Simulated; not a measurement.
**How the vibrations of Zn3GeO change with volume**

Computed with DFT PBEsol, scalar-relativistic, plane waves, PAW. Cutoff 420 eV, 8×8×8 k-points (Γ-centred), Fermi-Dirac smearing of 0.15 eV. No spin polarisation. Phonons by linear response, acoustic sum rule imposed.

The cell, relaxed at this level:
```
Zn Ge O
1.0
     4.15588    0.00000    0.00000
     0.00000    4.15588    0.00000
     0.00000    0.00000    4.15588
Zn Ge O
3 1 1
Direct
  0.50000 0.50000 0.00000
  0.00000 0.50000 0.50000
  0.50000 0.00000 0.50000
  0.00000 0.00000 0.00000
  0.50000 0.50000 0.50000
```

Its imaginary modes show that this cell, built by swapping an element in a database structure, isn't a minimum of the energy. In a metal, frequencies depend on the k mesh and the smearing, soft modes most. A semilocal functional can close a gap that the real compound has.

Cells at 0.98 and 1.02 times the equilibrium volume were relaxed in shape and atoms as far as symmetry leaves them free; γ = −d ln ν / d ln V, modes matched by rank.

Q: Give the optical frequencies at Γ (cm⁻¹) at the three volumes and the mode Grüneisen parameters.

A:
| 0.98 V | V | 1.02 V | γ | degeneracy |
| --- | --- | --- | --- | --- |
| 144i | 143i | 143i | – | 3 |
| 88i | 88i | 88i | – | 3 |
| 107 | 101 | 96 | 2.60 | 3 |
| 344 | 323 | 302 | 3.21 | 3 |

i marks imaginary modes: the cell is unstable against these displacements at all three volumes, and γ isn't given for them.

Q: What pressures hold the two strained cells, and what bulk modulus follows?

A: 2.01 GPa at 0.98 V and -1.78 GPa at 1.02 V, so B = −dP/d ln V ≈ 95 GPa.

Wall time of the runs, where recorded: PBEsol single point (2 runs, 5 atoms), 4.9 to 5 s each; PBEsol cell relaxation (5 atoms), 19 s; PBEsol phonon run (3 runs), 2.5 to 2.6 min each. They ran on one thread of Arm Neoverse V2. Launch command: `dft run input.yaml --threads 1 --pin off --max-ram 3072MiB --backend cpu --events-out ev --progress --plain --runs-dir out`. The times give a sense of scale, and aren't a controlled comparison. The hosts were shared, and the program was a development build.
